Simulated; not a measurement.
# CoSn2: computed property card

CoSn₂:
```
CoSn2
1.0
   -3.15301     3.15301     2.71776
    3.15301    -3.15301     2.71776
    3.15301     3.15301    -2.71776
Co Sn
2 4
Direct
  0.25000   0.25000   0.00000
  0.75000   0.75000   0.00000
  0.16672   0.33328   0.50000
  0.83328   0.66672   0.50000
  0.33328   0.83328   0.16656
  0.66672   0.16672   0.83344
```

Space group I4/mcm (No. 140); conventional cell a = b = 6.3060 Å, c = 5.4355 Å, α = β = γ = 90.00°.

Method: r²SCAN (plane waves, PAW). Structure relaxed to zero pressure with the same functional. Other levels are named where they apply.

Cell and energy:

- Volume per atom: 18.01 Å³
- Density: 9.11 g/cm³
- Formation energy from the elements (no fitted shifts): 0.12 eV/atom

Electronic structure:

Electronic character: metallic (no gap)
Density of states at the Fermi level: 0.44 states/eV per atom (mean over ±0.08 eV)
Gap with spin–orbit coupling: none (metallic)

Mechanics:

- Bulk modulus (Birch–Murnaghan fit) = 115 GPa
- Pressure derivative B′ = 5.1

Charges:

* **Bader charges**: Co -0.41, Sn +0.20 e

The first step of the workflow began from a Materials Project structure, measured or hypothetical; the Crystallography Open Database files this formula in space group No. 140, but the cells were not matched. Its standing as an ambient phase is unchecked. The cell was relaxed with r²SCAN under the symmetry of its start; whether a distortion lowers the energy is not shown. The run is not spin-polarised. Axis ratios of metals converge slowly with the k-mesh, so a and c are less sure than the volume. The references are the lowest solids computed at this level, not always the standard phases. Spin–orbit coupling is left out wherever it is not named.

Potentials: the later of the program's two PAW sets.
